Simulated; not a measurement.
Consider the following.

LiSn:
```cif
data_Li3Sn3
_chemical_formula_sum 'Li3 Sn3'
_space_group_name_H-M_alt 'P2/m'
_space_group_IT_number 10
_space_group_name_Hall '-P 2y'
_cell_length_a 5.10696
_cell_length_b 3.17129
_cell_length_c 7.69670
_cell_angle_alpha 90.000
_cell_angle_beta 105.608
_cell_angle_gamma 90.000
loop_
_atom_site_label
_atom_site_type_symbol
_atom_site_symmetry_multiplicity
_atom_site_Wyckoff_symbol
_atom_site_fract_x
_atom_site_fract_y
_atom_site_fract_z
_atom_site_occupancy
Li1 Li 2 n 0.26601 0.50000 0.32844 1
Sn1 Sn 2 m 0.24378 0.00000 0.66151 1
Li2 Li 1 e 0.50000 0.50000 0.00000 1
Sn2 Sn 1 a 0.00000 0.00000 0.00000 1
```

This is the PBEsol-relaxed structure.

Q: All from PBEsol (plane waves, PAW), unless another level is named. Give the density of states at the Fermi level.

A: 0.26 states/eV per atom (mean over ±0.08 eV).

Q: What about the formation energy from the elements (no fitted shifts)?

A: -0.36 eV/atom.

The workflow started from an entry of the Crystallography Open Database (COD). Whether it is the stable phase at ambient conditions was not checked. Symmetry was held in the PBEsol relaxation; whether a distortion lowers the energy is not shown. The references are the lowest solids computed at this level, not always the standard phases. Spin–orbit coupling is left out wherever it is not named.

Potentials: the later of the program's two PAW sets.
